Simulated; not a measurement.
Input:

Relaxed ZrSiS (space group P4/nmm):

```yaml
crystal:
  lattice:
    - [3.49842, 0.00000, 0.00000]
    - [0.00000, 3.49842, 0.00000]
    - [0.00000, 0.00000, 7.97355]
  atoms:
    - { symbol: Zr, position: [0.00000, 0.50000, 0.72859] }
    - { symbol: Zr, position: [0.50000, 0.00000, 0.27141] }
    - { symbol: Si, position: [0.00000, 0.00000, 0.00000] }
    - { symbol: Si, position: [0.50000, 0.50000, 0.00000] }
    - { symbol: S, position: [0.50000, 0.00000, 0.62029] }
    - { symbol: S, position: [0.00000, 0.50000, 0.37971] }
```

A phonon eigenvector at Γ is frozen into this cell: atom i moves by Q times the vector below, so Q is the largest atomic displacement, in Å. The cell is held. It is one choice among 2 degenerate patterns.

| atom | x | y | z |
|---|---|---|---|
| Zr1 | 0.000 | -0.428 | 0.000 |
| Zr2 | 0.000 | -0.428 | 0.000 |
| Si3 | 0.000 | 0.248 | 0.000 |
| Si4 | 0.000 | 0.248 | 0.000 |
| S5 | 0.000 | 1.000 | 0.000 |
| S6 | 0.000 | 1.000 | 0.000 |

Level of theory: LDA (plane waves to 420 eV, PAW, scalar-relativistic). k mesh 13×13×6 (Γ-centred), Fermi-Dirac smearing 0.05 eV. Energies are smeared free energies. With partly filled bands, energies and forces of such displacements shift with the k mesh and the smearing. The PAW data are the program's earlier set. ZrSiS is run without spin polarisation. ZrSiS was relaxed with its symmetry unable to fall. The zero of ΔE is the undisplaced structure.

The scan covers Q from -0.180 to 0.180 Å in 13 points.

Problem. Is the energy the same for equal positive and negative displacements?

Solution. Even: the same for both signs.

Problem. Which space group does the distorted structure have?

Solution. Pmn2_1 (No. 31), lowered from P4/nmm.

Problem. What is the energy change at Q = 0.180 Å?

Solution. 541 meV/cell.

Problem. What harmonic wavenumber does the curvature at Q = 0 give?

Solution. 296 cm⁻¹.

(A displaced cell: forces are minus the slopes of the energy, force constants its curvatures, and phonons follow from these.)
